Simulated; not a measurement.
**Question.** Each is relaxed and computed with r²SCAN in a plane-wave PAW code. Which is the only metal?
A) PdS2, Pbca (Pd on 4a, S on 8c)
B) NiGePd, P4/nmm (Ni on 2a, Ge on 2c, Pd on 2c)
C) GeTePt, P2_13 (Ge on 4a, Te on 4a, Pt on 4a)
D) Si3Ge, P-4m2 (Si on 2g, Si on 1a, Ge on 1c)

**Answer.** B, NiGePd, P4/nmm (Ni on 2a, Ge on 2c, Pd on 2c). NiGePd: metal; PdS2: gap 0.36 eV (indirect); Si3Ge: gap 0.56 eV (indirect); GeTePt: gap 0.37 eV (indirect). Typed or built starts, not in the databases checked: Si3Ge, P-4m2 (Si on 2g, Si on 1a, Ge on 1c). Standing as an ambient phase not checked: NiGePd, P4/nmm (Ni on 2a, Ge on 2c, Pd on 2c); PdS2, Pbca (Pd on 4a, S on 8c); GeTePt, P2_13 (Ge on 4a, Te on 4a, Pt on 4a). Weakly bound layers, chains or molecules computed without a dispersion correction, so cells and soft constants are ill determined: PdS2, Pbca (Pd on 4a, S on 8c). All cells were relaxed under the symmetry of their starts (and spin orders); stability against distortions was not tested throughout. Rows with no word on spin ran without spin polarisation. Scalar-relativistic: spin–orbit coupling is off unless named, which matters more the heavier the elements.

Potentials: the earlier of the program's two PAW sets. The files were generated under PBE; for other functionals the program regenerates the frozen cores, and for LDA and PBEsol the local potential too.
